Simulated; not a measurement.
BaS:
```
CELL_PARAMETERS angstrom
      5.26289     0.00000     0.00000
     -2.63144     4.55779     0.00000
      0.00000     0.00000    33.00000
ATOMIC_POSITIONS crystal
  Ba 0.33333 0.66667 0.45282
  S  0.66667 0.33333 0.45424
  S  0.33333 0.66667 0.54576
  Ba 0.66667 0.33333 0.54718
```
The layer is periodic in x and y and isolated along z.

Relaxed with PBE. Special points in fractions of this cell's reciprocal vectors: Γ (0.000, 0.000, 0.000); M (0.500, 0.000, 0.000); K (0.333, 0.333, 0.000).

List the band energies nearest the valence-band maximum at these points for plane-wave PAW PBE.

In eV from the valence-band maximum; about four levels below and three above (degenerate sets whole), none deeper than 8.9 eV; points with the same levels are listed once.

```
k                    below           above
-  -----------------------  --------------
Γ  -0.79 -0.79 -0.47 -0.43  2.75 3.41 3.81
M  -0.49 -0.48 -0.28 -0.16  3.74 3.90 3.95
K   -0.49 -0.49 -0.23 0.00  3.17 3.28 3.88
```

Space group P-3m1. The layer was typed in or built on a layer type; whether it exists free-standing was not checked. Symmetry was held in the PBE relaxation; its stability against distortions is not shown here. Scalar-relativistic: spin–orbit coupling is off unless named, which matters more the heavier the elements.

Potentials: the later of the program's two PAW sets.
